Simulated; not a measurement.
## Data sheet: ZrCl$_{4}$ (DFT)

ZrCl₄:
```
CELL_PARAMETERS angstrom
      6.36496     0.00000     0.00000
      0.00000     7.47773     0.00000
     -2.03125     0.00000     5.94035
ATOMIC_POSITIONS crystal
  Zr 0.00000 0.83038 0.75000
  Zr 0.00000 0.16962 0.25000
  Cl 0.74432 0.36640 0.01906
  Cl 0.25568 0.63360 0.98094
  Cl 0.25568 0.36640 0.48094
  Cl 0.74432 0.63360 0.51906
  Cl 0.22689 0.89383 0.49932
  Cl 0.77311 0.10617 0.50068
  Cl 0.77311 0.89383 0.00068
  Cl 0.22689 0.10617 0.99932
```

Space group P2/c (No. 13); conventional cell a = 6.365 Å, b = 7.478 Å, c = 6.278 Å, α = γ = 90.00°, β = 108.88°.

Method: plane-wave PAW r²SCAN+D4. The cell and atoms are relaxed at this level. Other levels are named where they apply.

**Cell and energy**

Volume per atom: 28.27 Å³
Density: 2.74 g/cm³
Formation energy from the elements (no fitted shifts): -2.03 eV/atom

**Electronic structure**

- Band gap = 4.05 eV (smallest direct gap 4.08 eV)
- Valence-band maximum = at Γ
- Conduction-band minimum = at C2 (k = 0.500, 0.500, 0.000 in fractions of the reciprocal vectors)
- Electron effective mass = 3.0, 4.6, 29 mₑ (principal values)
- Electron effective mass with spin–orbit coupling = 3.1, 4.6, 29 mₑ (principal values)
- Hole effective mass = 2.9 along x, 1.3 along y, 2.6 along z (mₑ)
- Hole effective mass with spin–orbit coupling = 1.3, 1.4, 28 mₑ (principal values)
- Gap with spin–orbit coupling = 4.05 eV

**Charges**

- Bader charges = Zr +2.41, Cl -0.65 to -0.55 e

The first step of the workflow began from a Materials Project structure, measured or hypothetical; the Crystallography Open Database files this formula in space group No. 13, but the cells were not matched. Its standing as an ambient phase is unchecked. Symmetry was held in the r²SCAN+D4 relaxation; whether a distortion lowers the energy is not shown. The run is not spin-polarised. The references are the lowest solids computed at this level, not always the standard phases (solids in place of the gases). Spin–orbit coupling is left out wherever it is not named.

Potentials: the later of the program's two PAW sets.
